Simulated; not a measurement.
Values for one crystal, relaxed and computed with an electronic-structure code at the PBE level (PAW); other levels are named.

```yaml
volume_per_atom: 15.94 Å³
electronic_character: metallic (no gap)
Formation energy from the elements (no fitted shifts): -0.39 eV/atom
Density of states at the Fermi level: 0.43 states/eV per atom (mean over ±0.08 eV)
Bulk modulus (Birch–Murnaghan fit): 105 GPa
Pressure derivative B′: 4.1
```

Q: Pick the material that matches.
(A) Mg2Sn, fluorite or antifluorite type
(B) GaBi, rock salt
(C) TiAl3, I4/mmm (Al on 2b, Al on 4d, Ti on 2a)
(D) AlNi, CsCl type

A: C, TiAl3, I4/mmm (Al on 2b, Al on 4d, Ti on 2a)

The cell was relaxed with PBE under the symmetry of its start. No spin polarisation was allowed. The references are the lowest solids computed at this level, not always the standard phases.

Potentials: the later of the program's two PAW sets.
